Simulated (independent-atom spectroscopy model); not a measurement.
**Simulated characterisation of EuNiGe₃**

Density 7.729 g/cm³ (from a DFT-relaxed cell); formula mass 428 g/mol; mass fractions Eu 35.5 %, Ni 13.7 %, Ge 50.8 %.

**Electron backscattering and penetration.** Simulated by single-scattering Monte Carlo in a thick homogeneous target (6000 tracks per energy, so values carry statistical noise): Dirac partial-wave elastic cross sections of free atoms and continuous slowing down by the Joy-Luo formula, without straggling or secondary electrons. Tracks are followed down to 3 % of the beam energy or 100 eV, whichever is larger.

Beam tilt 70° from the normal.

```
beam (keV)  backscatter coefficient  mean exit energy / beam energy  depth holding 99 % of tracks (nm)  median deposition depth (nm)  radius holding 90 % of exits (nm)
         7                     0.61                            0.81                                190                            47                                120
        15                     0.63                            0.83                                670                           170                                380
        25                     0.64                            0.84                               1500                           390                                870
```

**Microprobe k-ratios.** Simulated microprobe data: single-scattering Monte Carlo (8000 tracks, Dirac elastic cross sections, Joy-Luo stopping), k-ratios against notional pure-element standards, absorption on the way out, no fluorescence or Coster-Kronig feeding. H to Be give no line.

Beam 25 keV at normal incidence, take-off angle 40°.

```
 line  mass share (%)  k-ratio  k / mass fraction  escaping fraction  mean depth (nm)
Eu Lα            35.5    0.338               0.95               0.91              460
Ni Kα            13.7    0.143               1.04               0.91              450
Ge Lα            50.8    0.207               0.41               0.20              560
```

Run times: of two timed runs behind this (inputs of 5 atoms), the shorter needed 0.77 s of wall time and the longer 1.1 s, on one thread of Intel Xeon at 2.6 GHz. The hosts were shared with other jobs, which can slow a run.
